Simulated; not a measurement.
Input:

Te2Mo:
```xyz
6
Lattice="3.5566 0.0000 0.0000 -1.7783 3.0801 0.0000 0.0000 0.0000 15.3367" Properties=species:S:1:pos:R:3 pbc="T T T"
Te     0.0000     2.0534     9.6944
Te     1.7783     1.0267     5.6423
Te     1.7783     1.0267     2.0261
Te     0.0000     2.0534    13.3106
Mo     0.0000     2.0534     3.8342
Mo     1.7783     1.0267    11.5025
```

This is the PBE-relaxed structure.

**Question.** All from the unnamed program at the PBE level (PAW), unless another level is named. Estimate the formation energy from the elements (no fitted shifts).

**Answer.** -0.27 eV/atom.

**Question.** Predict the smallest direct gap on the standard path.

**Answer.** 1.03 eV.

**Question.** What about the valence-band maximum?

**Answer.** at K.

Space group P6_3/mmc. The PBE relaxation kept the symmetry of its start. No spin polarisation was allowed. A crystal of weakly bound layers computed without a dispersion correction: the cell and the soft elastic constants depend strongly on that. The references are the lowest solids computed at this level, not always the standard phases. Spin–orbit coupling is left out wherever it is not named.

Potentials: the earlier of the program's two PAW sets.
